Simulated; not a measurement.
Zr3Si2 (space group P4/mbm)

```xyz
10
Lattice="7.0604 0.0000 0.0000 0.0000 7.0604 0.0000 0.0000 0.0000 3.6512" Properties=species:S:1:pos:R:3 pbc="T T T"
Zr     1.2316     4.7618     1.8256
Zr     5.8288     2.2986     1.8256
Zr     2.2986     1.2316     1.8256
Zr     4.7618     5.8288     1.8256
Zr     0.0000     0.0000     0.0000
Zr     3.5302     3.5302     0.0000
Si     4.3942     0.8640     0.0000
Si     2.6662     6.1964     0.0000
Si     6.1964     4.3942     0.0000
Si     0.8640     2.6662     0.0000
```

This relaxed cell (volume V₀) is scaled evenly in all directions, its shape held. The atoms relax within the cell's symmetry.

The numbers are results of PBEsol (plane waves to 420 eV, PAW, scalar-relativistic), not measurements. k mesh 7×7×13 (Γ-centred), Fermi-Dirac smearing 0.05 eV. The energy includes the smearing's −TS. Stress and pressure are positive under compression. This structure of Zr3Si2 comes from the Materials Project and wasn't matched to a measured cell, so whether it has been observed is unchecked. Zr3Si2 is run without spin polarisation. Zr3Si2 was relaxed with its symmetry unable to fall. ΔE is measured from the relaxed starting cell.

Q: Give the computed ΔE (kJ/mol of atoms) and P (GPa) at V/V₀ = 0.960, 0.980, 1.010, 1.030, 1.050, 1.060.

A: 
```tsv
V/V₀	ΔE (kJ/mol of atoms)	P (GPa)
0.960	1.3	6.3
0.980	0.3	3.0
1.010	0.1	-1.4
1.030	0.7	-4.0
1.050	1.8	-6.3
1.060	2.5	-7.4
```

(A scan under strain: stresses follow from slopes of the energy per volume, elastic moduli from its curvatures.)
